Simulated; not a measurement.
An input:

Input:
```yaml
crystal:
  lattice:
    - [2.7680192448, 0.0, 0.0]
    - [0.0, 2.7680192448, 0.0]
    - [0.0, 0.0, 16.3481341956]
  atoms:
    - { symbol: Fe, position: [0.0, 0.0, 0.4136431006] }
    - { symbol: Fe, position: [0.0, 0.0, 0.0863568994] }
    - { symbol: Fe, position: [0.0, 0.0, 0.25] }
    - { symbol: Fe, position: [0.5, 0.5, 0.0] }
    - { symbol: Si, position: [0.5, 0.5, 0.1661880622] }
    - { symbol: Si, position: [0.5, 0.5, 0.3338119378] }
    - { symbol: Fe, position: [0.0, 0.0, 0.9136431006] }
    - { symbol: Fe, position: [0.0, 0.0, 0.5863568994] }
    - { symbol: Fe, position: [0.0, 0.0, 0.75] }
    - { symbol: Fe, position: [0.5, 0.5, 0.5] }
    - { symbol: Si, position: [0.5, 0.5, 0.6661880622] }
    - { symbol: Si, position: [0.5, 0.5, 0.8338119378] }
kpoints:
  mp_grid: { grid: [15, 15, 3] }
basis: { xc_grid: 2 }
hamiltonian:
  xc: pbesol
  pseudopotentials: { kind: paw }
magnetization: { spin_polarized: true }
scf:
  occupations: { method: gaussian, width: 0.05 }
relax:
  f_tol: 0.002
  max_steps: 60
  cell: { stress_tol: 0.03 }
output: { eigenvalues: true, populations: true }
```

The run starts spin-polarised, with site moments (not listed) in antiferromagnetic order: the Fe layers around z = 0 are opposed to those around z = 1/2. How many symmetry operations and irreducible k-points will the run report?

16 operations, 72 of 675 k-points.

With a cutoff of 420 eV, how many plane waves at Γ?

2475.

It took around 9 core-minutes (rough) on shared server cores.

Space group P4/mmm. The first step of the workflow began from a Materials Project structure, measured or hypothetical; the Crystallography Open Database copy checked does not list it. Whether it is the stable phase at ambient conditions was not checked. The cell was relaxed with PBEsol under the symmetry of its start, as lowered by the spin order; its stability against distortions is not shown here. The last run of the workflow is antiferromagnetic, chosen from 5 collinear starts compared on coarse meshes (ties went to the first, and starts can fall back to one state), not a proven ground state.

Potentials: the later of the program's two PAW sets.

The program is a plane-wave DFT code.
